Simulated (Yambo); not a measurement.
Yambo run on AlH3 (space group R-3c, No. 167). The wavefunctions come from this Quantum ESPRESSO step (PBEsol, PseudoDojo standard norm-conserving files, scalar-relativistic):

```
&CONTROL
  calculation = 'nscf'
  pseudo_dir = './pseudo'
  outdir = './out'
/
&SYSTEM
  ibrav = 0
  nat = 8
  ntyp = 2
  ecutwfc = 72.0
  ecutrho = 288.0
  occupations = 'fixed'
  force_symmorphic = .true.
  nbnd = 144
/
&ELECTRONS
  conv_thr = 8e-09
  diago_full_acc = .true.
  diago_thr_init = 1e-08
/
ATOMIC_SPECIES
H 1.0080 H.upf
Al 26.9815 Al.upf
CELL_PARAMETERS angstrom
  2.203700138000   1.272306868000   3.903530000000
 -2.203700138000   1.272306868000   3.903530000000
  0.000000000000  -2.544613735000   3.903530000000
ATOMIC_POSITIONS crystal
H   0.382620000000   0.750000000000   0.117380000000
H   0.617380000000   0.250000000000   0.882620000000
H   0.117380000000   0.382620000000   0.750000000000
H   0.882620000000   0.617380000000   0.250000000000
H   0.750000000000   0.117380000000   0.382620000000
H   0.250000000000   0.882620000000   0.617380000000
Al   0.500000000000   0.500000000000   0.500000000000
Al   0.000000000000   0.000000000000   0.000000000000
K_POINTS automatic
4 4 4 0 0 0
```

Yambo input:

```
rim_cut
gw0
dyson
el_el_corr
HF_and_locXC
ppa
em1d
RandQpts= 1000000
RandGvec= 1 Ry
EXXRLvcs= 72 Ry
VXCRLvcs= 288 Ry
Chimod= "HARTREE"
% BndsRnXp
 1 | 143 |
%
NGsBlkXp= 10 Ry
% LongDrXp
 1.0 | 1.0 | 1.0 |
%
PPAPntXp= 27.2114 eV
% GbndRnge
 1 | 143 |
%
GTermKind= "BG"
DysSolver= "n"
ExtendOut
% QPkrange
 1 | 1 | 6 | 7 |
 3 | 3 | 6 | 7 |
 4 | 4 | 6 | 7 |
 7 | 7 | 6 | 7 |
%
```

k points by index: 1 = Γ, 3 = L, 4 = (0, 0.25, 0.25), 7 = F.

Resulting energies as the program prints them:

```
#    K-point    Band    Eo [eV]    E [eV]    E-Eo [eV]    Vxc [eV]    Vnlxc [eV]    Sc|Eo [eV]    Sc|E [eV]    dSc/dw|Eo [eV]    Re(Z)    Im(Z)
#
    1    6    -0.038541    -1.418168    -1.379627    -11.80786    -15.29431    1.736762    2.106823    -7.298278    0.788512    -0.001566
    1    7    2.354464    2.918934    0.564469    -9.578412    -5.459949    -3.421632    -3.553993    -6.379440    0.810081    -0.001394
    3    6    -1.340623    -2.768315    -1.427691    -11.29694    -15.15950    2.034607    2.434873    -7.627575    0.781054    -0.002452
    3    7    3.904935    4.434661    0.529727    -8.886187    -4.575480    -3.660840    -3.780981    -6.170051    0.815163    -0.001327
    4    6    0.000000    -1.340136    -1.340136    -11.59183    -14.94502    1.656681    2.013057    -7.235476    0.789949    -0.001557
    4    7    4.481004    4.985069    0.504066    -10.09749    -5.760705    -3.708818    -3.832720    -6.687006    0.802731    -0.001471
    7    6    -0.067521    -1.360593    -1.293072    -11.28133    -14.50108    1.585562    1.926678    -7.177723    0.791276    -0.001562
    7    7    5.485956    5.949811    0.463855    -9.043887    -4.717247    -3.758055    -3.862784    -6.142714    0.815832    -0.847937E-3
```
(The two width columns are left out.) Convergence of these settings isn't established.

Geometry of the Materials Project entry, not relaxed at this level.
